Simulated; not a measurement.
SiSe2:
```cif
data_Se4Si2
_chemical_formula_sum 'Se4 Si2'
_space_group_name_H-M_alt 'P 1'
_space_group_IT_number 1
_cell_length_a 6.42308
_cell_length_b 6.42308
_cell_length_c 6.42308
_cell_angle_alpha 124.440
_cell_angle_beta 81.309
_cell_angle_gamma 125.843
loop_
_space_group_symop_operation_xyz
  'x, y, z'
loop_
_atom_site_label
_atom_site_type_symbol
_atom_site_fract_x
_atom_site_fract_y
_atom_site_fract_z
_atom_site_occupancy
Se1 Se 0.87708 0.78663 0.66371 1
Se2 Se 0.37708 0.71337 0.09046 1
Se3 Se 0.62292 0.28663 0.90954 1
Se4 Se 0.12292 0.21337 0.33629 1
Si1 Si 0.75000 0.75000 0.00000 1
Si2 Si 0.25000 0.25000 0.00000 1
```

Relaxed with r²SCAN+D4.

Task: Tabulate the valence density and the electron localisation function along the shortest Se–Si contact (2.28 Å), r²SCAN+D4 in a plane-wave PAW code.

Result: 

```
distance from Se (Å)  density (e/Å³)   ELF
--------------------  --------------  ----
0.23                           28.13  0.14
0.34                           16.07  0.24
0.46                            7.93  0.40
0.57                            3.73  0.57
0.68                            1.87  0.68
0.80                            1.14  0.75
0.91                            0.89  0.79
1.03                            0.79  0.82
1.14                            0.71  0.85
1.25                            0.66  0.88
1.37                            0.62  0.89
1.48                            0.58  0.87
1.60                            0.51  0.79
1.71                            0.40  0.62
1.83                            0.28  0.39
1.94                            0.16  0.26
2.05                            0.09  0.32
```

The density is the valence pseudo-density with augmentation charge, so density and ELF within about 1 Å of a nucleus are not all-electron values.

Space group Ibam. The r²SCAN+D4 relaxation kept the symmetry of its start; of distortions, only those at the zone centre were tested.

Potentials: the later of the program's two PAW sets.
